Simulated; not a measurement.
Si:
```cif
data_Si16
_chemical_formula_sum 'Si16'
_space_group_name_H-M_alt 'Ia-3'
_space_group_IT_number 206
_space_group_name_Hall '-I 2b 2c 3'
_cell_length_a 6.64735
_cell_length_b 6.64735
_cell_length_c 6.64735
_cell_angle_alpha 90.000
_cell_angle_beta 90.000
_cell_angle_gamma 90.000
loop_
_atom_site_label
_atom_site_type_symbol
_atom_site_symmetry_multiplicity
_atom_site_Wyckoff_symbol
_atom_site_fract_x
_atom_site_fract_y
_atom_site_fract_z
_atom_site_occupancy
Si1 Si 16 c 0.10072 0.10072 0.10072 1
```
(The calculation used a cell of 8 atoms; values per cell refer to that cell.)

Relaxed with r²SCAN.

Decompose the optical modes at the zone centre into irreducible representations, and say which are infrared and Raman allowed.

Point group m-3: Γ_opt = Ag + Au + Eg + Eu + 3Tg + 2Tu. Infrared: Tu. Raman: Ag, Eg, Tg.

Assign frequencies (DFPT, the unnamed program at the r²SCAN level (PAW)).

Tg 173, Tu 181, Au 185, Tg 386, Tu 398, Ag 420, Tg 438, Eu 447, Eg 454 cm⁻¹.

The workflow started from an entry of the Crystallography Open Database (COD), which files this formula under 3 space groups. It is not the phase usual at ambient conditions (space group No. 227). The r²SCAN relaxation kept the symmetry of its start; of distortions, only those at the zone centre were tested. As this level gives no gap, phonon frequencies hold no LO–TO term and depend on the k-mesh and smearing (Fermi–Dirac, 0.1 eV here).

Potentials: the earlier of the program's two PAW sets.
